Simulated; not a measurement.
# How far is this TiAl3 from the hull?

All numbers below come from DFT PBE, scalar-relativistic, plane waves, PAW. Settings: cutoff 420 eV, Γ-centred meshes spaced at most about 0.3 Å⁻¹, and about 0.25 Å⁻¹ or finer for metals (2π included), Gaussian smearing. No spin polarisation.

Formation energies are uncorrected and refer to the elements' standard structures at the same level.

These are static total energies at zero pressure.

The competitors are the elements and 7 reference phases of this chemical system (from databases or known types: Ti2Al, Ti3Al, Ti3Al5, Ti5Al11, TiAl, TiAl2, TiAl3), relaxed at the same level; other known phases may be missing.

The candidate was reached from: La3Mg type (P6_3/mmc).

```cif
data_structure
_symmetry_space_group_name_H-M 'P6_3/mmc'
_symmetry_Int_Tables_number 194
_cell_length_a 5.5766
_cell_length_b 5.5766
_cell_length_c 4.7159
_cell_angle_alpha 90.000
_cell_angle_beta 90.000
_cell_angle_gamma 120.000
_cell_volume 127.01
loop_
_atom_site_label
_atom_site_type_symbol
_atom_site_symmetry_multiplicity
_atom_site_Wyckoff_symbol
_atom_site_fract_x
_atom_site_fract_y
_atom_site_fract_z
_atom_site_occupancy
Ti1 Ti 2 d 0.33333 0.66667 0.75000 1
Al1 Al 6 h 0.83424 0.66849 0.75000 1
```

Question: Where does it stand against these competitors?

Answer: Not the lowest form: another structure of the same formula lies lower. Its formation energy is -0.316 eV/atom. The lowest competing phase at this composition is this:

| phase | space group | source | share of atoms | ΔE_f (eV/atom) |
| --- | --- | --- | --- | --- |
| TiAl3 | I4/mmm (No. 139) | Materials Project | 1.0000 | -0.396 |

The candidate lies 80 meV/atom above this phase (79 meV/atom from unrounded values). The candidate matches no cell in the subsets of the Crystallography Open Database and the Materials Project at hand. It is metastable at best. Checks: no imaginary mode on a 2×2×2 q mesh. It has the Ni3Sn (D0_19) type.
